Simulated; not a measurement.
17O NMR of the central transition in Na3LiV4O12

Cell: a computed structure from the Materials Project (it need not be an observed phase), taken as it stands.

Space group C2 (No. 5); a = 10.6012, b = 9.4228, c = 5.9249 Å, β = 109.24°.

```csv
site,Wyckoff,site symmetry,x,y,z
Na1,2a,2,0.5000,0.2114,0.0000
Na2,2b,2,0.5000,0.7885,0.5000
Na3,2b,2,0.5000,0.4155,0.5000
Li,2a,2,0.5000,0.5898,0.0000
V5,4c,1,0.2908,0.9072,0.0043
V7,4c,1,0.7116,0.0903,0.4999
O9,4c,1,0.3514,0.9952,0.7845
O11,4c,1,0.6448,0.0035,0.7134
O13,4c,1,0.3576,0.7444,0.0598
O15,4c,1,0.6469,0.2524,0.4352
O17,4c,1,0.1229,0.9037,0.9168
O19,4c,1,0.8794,0.1007,0.6055
```

One atom of each set is listed; the run and its k-mesh use a cell of 20 atoms with edges of 7.09, 7.09, 5.92 Å.

The numbers come from a DFT calculation (r2SCAN, plane waves and PAW, scalar-relativistic, 500 eV cutoff, Γ-centred 4×4×5 k-points, Fermi–Dirac smearing 0.02 eV).

17O has I = 5/2 and Q = -25.58 mb (Pyykkö 2018); at 11.7 T its Larmor frequency is ν₀ = 67.6 MHz. Only the quadrupole interaction is simulated: positions count from each site's isotropic chemical shift, and J coupling is left out, as are shift anisotropy and dipolar coupling, which fast spinning averages.

**Question.** Give C_Q, η, the quadrupolar product P_Q = |C_Q|(1 + η²/3)^½, the second-order isotropic shift and the breadth of the pattern (fast magic-angle spinning) for each O site.

**Answer.** 

| site | first shell | C_Q (MHz) | η | P_Q (MHz) | δ_QIS (ppm) | breadth (kHz) |
| --- | --- | --- | --- | --- | --- | --- |
| O9 | 2 V at 1.83 Å, angle 140°; also 2 Na at 2.63–3.30 Å | -2.42 | 0.03 | 2.42 | -7.71 | 1.13 |
| O11 | 2 V at 1.83 Å, angle 138°; also 2 Na at 2.60–3.29 Å | -2.46 | 0.19 | 2.48 | -8.08 | 1.23 |
| O13 | 1 V at 1.68 Å; also 1 Li at 2.21 Å, 1 Na at 2.58 Å | 1.84 | 0.12 | 1.84 | -4.46 | 0.669 |
| O15 | 1 V at 1.67 Å; also 2 Na at 2.31–2.56 Å | 1.73 | 0.30 | 1.76 | -4.05 | 0.628 |
| O17 | 1 V at 1.68 Å; also 1 Li at 2.33 Å, 2 Na at 2.38 Å | 2.02 | 0.10 | 2.02 | -5.39 | 0.804 |
| O19 | 1 V at 1.68 Å; also 1 Li at 2.27 Å, 2 Na at 2.37–2.38 Å | 2.07 | 0.18 | 2.09 | -5.71 | 0.868 |

δ_QIS = −(ν_Q²/30ν₀²)[I(I+1) − 3/4](1 + η²/3) × 10⁶ ppm with ν_Q = 3|C_Q|/[2I(2I−1)]; it falls as 1/B₀² in ppm, and the breadth as 1/B₀ in kHz.

At O9 and O11 V_zz runs parallel to the line that joins its two neighbours (within 5°) in each case.

At this cell the r2SCAN pressure is -7 GPa, so with r2SCAN the cell would shrink if it were relaxed. The entry's cell may itself be off. The largest force is 1.5 eV/Å, so the atoms aren't at the calculated equilibrium and relaxing them would move these values.

The run behind this (20 atoms in its input) took 3.6 min of wall time on one thread of Arm Neoverse V2. Launch command: `dft run input.yaml --threads 1 --pin off --max-ram 2560MiB --backend cpu --events-out ev --progress --plain --runs-dir out`. The host was shared, and the program was a development build.
